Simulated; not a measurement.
ZnSiN₂:
```
ZnSiN2
1.0
    5.23460     0.00000     0.00000
    0.00000     6.25328     0.00000
    0.00000     0.00000     5.02184
Zn Si N
4 4 8
Direct
  0.91637   0.87552   0.99480
  0.08363   0.12448   0.49480
  0.58363   0.37552   0.49480
  0.41637   0.62448   0.99480
  0.57270   0.87489   0.49388
  0.42730   0.12511   0.99388
  0.92730   0.37489   0.99388
  0.07270   0.62511   0.49388
  0.55554   0.90119   0.14799
  0.44446   0.09881   0.64799
  0.94446   0.40119   0.64799
  0.05554   0.59881   0.14799
  0.60765   0.34814   0.08933
  0.39235   0.65186   0.58933
  0.89235   0.84814   0.58933
  0.10765   0.15186   0.08933
```

Relaxed with r²SCAN. Special points in fractions of this cell's reciprocal vectors: Γ (0.000, 0.000, 0.000); X (0.500, 0.000, 0.000); S (0.500, 0.500, 0.000); Y (0.000, 0.500, 0.000); Z (0.000, 0.000, 0.500); U (0.500, 0.000, 0.500); R (0.500, 0.500, 0.500); T (0.000, 0.500, 0.500).

List the band energies nearest the valence-band maximum at these points for the unnamed program at the r²SCAN level (PAW).

In eV from the valence-band maximum; about four levels below and three above (degenerate sets whole), none deeper than 8.9 eV; points with the same levels are listed once.

| k | below | above |
|---|---|---|
| Γ | -0.38 -0.37 -0.36 -0.28 | 3.87 6.16 6.26 |
| X | -0.47 -0.47 -0.15 -0.15 | 5.49 5.49 6.76 6.76 |
| S | -0.61 -0.61 -0.38 -0.38 | 6.59 6.59 6.76 6.76 |
| Y | -0.78 -0.78 -0.50 -0.50 | 5.73 5.73 5.85 5.85 |
| Z | -0.42 -0.42 -0.25 -0.25 | 5.61 5.61 5.91 5.91 |
| U | -0.41 -0.41 -0.41 -0.41 | 5.93 5.93 5.93 5.93 |
| R | -0.54 -0.54 -0.39 -0.39 | 6.02 6.02 6.51 6.51 |
| T | -0.81 -0.81 0.00 0.00 | 6.32 6.32 6.78 6.78 |

Space group Pna2_1. The r²SCAN relaxation kept the symmetry of its start.

Potentials: the later of the program's two PAW sets.
